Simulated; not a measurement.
YN:
```yaml
crystal:
  lattice:
    - [0.00000, 2.44787, 2.44787]
    - [2.44787, 0.00000, 2.44787]
    - [2.44787, 2.44787, 0.00000]
  atoms:
    - { symbol: Y, position: [0.00000, 0.00000, 0.00000] }
    - { symbol: N, position: [0.50000, 0.50000, 0.50000] }
```

Relaxed with r²SCAN. Special points in fractions of this cell's reciprocal vectors: Γ (0.000, 0.000, 0.000); X (0.500, 0.000, 0.500); U (0.625, 0.250, 0.625); K (0.375, 0.375, 0.750); L (0.500, 0.500, 0.500); W (0.500, 0.250, 0.750).

### Question
List the band energies nearest the valence-band maximum at these points for r²SCAN with spin–orbit coupling (plane waves, PAW).

### Answer
In eV from the valence-band maximum; about four levels below and three above (degenerate sets whole), none deeper than 8.9 eV; points with the same levels are listed once.

```tsv
k	below	above
Γ	0.00 0.00 0.00 0.00	3.51 3.51 3.51 3.51
X	-0.46 -0.46 -0.37 -0.37	0.56 0.56 7.29 7.29
U	-1.62 -1.62 -1.35 -1.35	2.84 2.84 6.75 6.75
L	-2.31 -2.31 -2.30 -2.30	6.19 6.19 6.81 6.81
W	-1.61 -1.61 -1.49 -1.49	4.41 4.41 4.44 4.44
```

Space group Fm-3m (rock salt). The r²SCAN relaxation kept the symmetry of its start. No spin polarisation was allowed.

Potentials: the earlier of the program's two PAW sets.
